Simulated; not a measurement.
## LiBeSb, first-principles data

LiBeSb:
```xyz
6
Lattice="4.1656 0.0000 0.0000 -2.0828 3.6076 0.0000 0.0000 0.0000 6.7705" Properties=species:S:1:pos:R:3 pbc="T T T"
Li     0.0000     0.0000     4.4184
Li     0.0000     0.0000     1.0332
Be     2.0828     1.2025     3.4341
Be     0.0000     2.4050     0.0489
Sb     2.0828     1.2025     6.0271
Sb     0.0000     2.4050     2.6418
```

Space group P6_3mc (No. 186); conventional cell a = 4.1656 Å, b = 4.1656 Å, c = 6.7705 Å, α = 90.00°, β = 90.00°, γ = 120.00°.

Method: the unnamed program at the PBE level (PAW). Structure relaxed to zero pressure with the same functional. Other levels are named where they apply.

### Cell and energy

- Volume per atom: 16.96 Å³
- Density: 4.50 g/cm³
- Formation energy from the elements (no fitted shifts): -0.25 eV/atom

### Electronic structure

- Band gap = 0.89 eV (indirect)
- Valence-band maximum = at Γ
- Conduction-band minimum = at M (3 equivalent valleys)
- Smallest direct gap on the standard path = 1.28 eV
- Electron effective mass = 0.14, 1.5, 1.6 mₑ (principal values)
- Weight of the conduction-edge state by species (Voronoi cells) = Be 42 %, Li 33 %, Sb 25 %
- Hole effective mass = 0.082, 1.4, 1.4 mₑ (principal values)
- Weight of the valence-edge state by species (Voronoi cells) = Sb 62 %, Be 25 %, Li 13 %

### Mechanics

- Bulk modulus (Birch–Murnaghan fit) = 56.0 GPa
- Pressure derivative B′ = 4.0

The first step of the workflow began from a Materials Project structure, measured or hypothetical; the Crystallography Open Database files this formula in space group No. 186, but the cells were not matched. Its standing as an ambient phase is unchecked. The PBE relaxation kept the symmetry of its start; its stability against distortions is not shown here. The references are the lowest solids computed at this level, not always the standard phases. Scalar-relativistic: spin–orbit coupling is off unless named, which matters more the heavier the elements.

Potentials: the later of the program's two PAW sets.
